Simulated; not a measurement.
ScOF in space group P2_1/c (No. 14; Sc on 4e, O on 4e, F on 4e) under volume change, plane-wave PAW r²SCAN, shape and atoms relaxed at each volume.

| V (Å³/atom) | E − E(relaxed) (meV/atom) | P (GPa) | gap on the k-mesh (eV) |
|---|---|---|---|
| 10.406 | 48.5 | 15.47 | 5.17 |
| 10.749 | 21.2 | 10.07 | 5.12 |
| 11.092 | 5.2 | 4.91 | 5.08 |
| 11.435 | 0.0 | 0.00 | 5.04 |
| 11.778 | 4.7 | -4.31 | 4.99 |
| 12.121 | 17.9 | -7.91 | 4.93 |
| 12.464 | 38.0 | -10.68 | 4.87 |

What does a third-order Birch–Murnaghan fit give for V₀ and B′?

V₀ = 11.44 Å³/atom, B′ = 2.8.

How does the gap respond to pressure near equilibrium?

dE_g/d ln V ≈ -1.7 eV, so dE_g/dP = −(dE_g/d ln V)/B₀ ≈ 11 meV/GPa, with B₀ the bulk modulus (for the gap sampled on this mesh).

The workflow started from a Materials Project entry (that database holds measured and hypothetical structures alike); the Crystallography Open Database copy checked does not list it. Whether it is the stable phase at ambient conditions was not checked. The cell was relaxed with r²SCAN under the symmetry of its start; of distortions, only those at the zone centre were tested. No spin polarisation was allowed.

Potentials: the later of the program's two PAW sets.
